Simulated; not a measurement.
YGe2P4:
```xyz
7
Lattice="3.7684 0.0000 0.0000 -1.8842 3.2636 0.0000 0.0000 0.0000 46.0000" Properties=species:S:1:pos:R:3 pbc="T T F"
P      0.0000     2.1757    17.9864
Ge     1.8842     1.0879    19.0115
P      1.8842     1.0879    21.3180
Y      0.0000     0.0000    23.0000
P      0.0000     2.1757    24.6820
Ge     0.0000     2.1757    26.9885
P      1.8842     1.0879    28.0136
```
Free-standing layer in the xy plane with vacuum along z and no interaction between images.

Relaxed with PBE.

**Question.** All from plane-wave PAW PBE, unless another level is named. Give the dynamical stability at Γ.

**Answer.** no clearly imaginary mode.

**Question.** Predict the highest zone-centre frequency.

**Answer.** 50.8 meV.

Space group P-3m1 (MA2Z4 (octahedral core, outer Z over the far inner Z)-type). The layer was typed in or built on a layer type; whether it exists free-standing was not checked. Symmetry was held in the PBE relaxation. The workflow began spin-polarised and lost its moments.

Potentials: the later of the program's two PAW sets.
